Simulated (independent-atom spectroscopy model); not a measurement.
**X-ray reflectivity of AlN / Zr / BN / LiF / GaAs**

Model calculation of the specular X-ray reflectivity by Parratt recursion with Névot-Croce roughness and Henke factors; no beam divergence or background; θ is the grazing angle of incidence, not 2θ. Photon energy 8047.8 eV; layers from the top.

| layer | density (g/cm³) | thickness (nm) | roughness of its top (nm) |
| --- | --- | --- | --- |
| AlN | 3.04 | 46.1 | 0.31 |
| Zr | 5.91 | 4.71 | 0.33 |
| BN | 1.92 | 2 | 0.67 |
| LiF | 2.3 | 1.66 | 0.55 |
| GaAs | 5.32 | substrate | 0.26 |

(θ (°), log₁₀ R): (0.070, 0.00), (0.090, 0.00), (0.110, -0.01), (0.130, -0.01), (0.150, -0.01), (0.170, -0.01), (0.190, -0.01), (0.210, -0.02), (0.230, -0.03), (0.250, -0.06), (0.270, -0.24), (0.290, -0.59), (0.310, -0.64), (0.330, -1.14), (0.350, -1.08), (0.370, -2.44), (0.390, -1.05), (0.410, -1.07), (0.430, -1.82), (0.450, -1.38), (0.470, -1.13), (0.490, -1.42), (0.510, -1.91), (0.530, -1.44), (0.550, -1.36), (0.570, -1.74), (0.590, -2.10), (0.610, -1.68), (0.630, -1.66), (0.650, -2.09), (0.670, -2.49), (0.690, -2.03), (0.710, -2.01), (0.730, -2.51), (0.750, -3.17), (0.770, -2.48), (0.790, -2.45), (0.810, -3.03), (0.830, -4.16), (0.850, -2.96), (0.870, -2.97), (0.890, -3.69), (0.910, -3.60), (0.930, -3.16), (0.950, -3.42), (0.970, -4.53), (0.990, -3.39), (1.010, -3.14), (1.030, -3.49), (1.050, -6.36), (1.070, -3.48), (1.090, -3.20), (1.110, -3.46), (1.130, -4.93), (1.150, -3.85), (1.170, -3.42), (1.190, -3.55), (1.210, -4.27), (1.230, -4.62), (1.250, -3.88)

The reflectivity stays below one half from 0.29° on. Away from its ends the grid shows 13 minima deeper than 0.02 in log₁₀ R, and log₁₀ R is -3.9 at 1.25°.
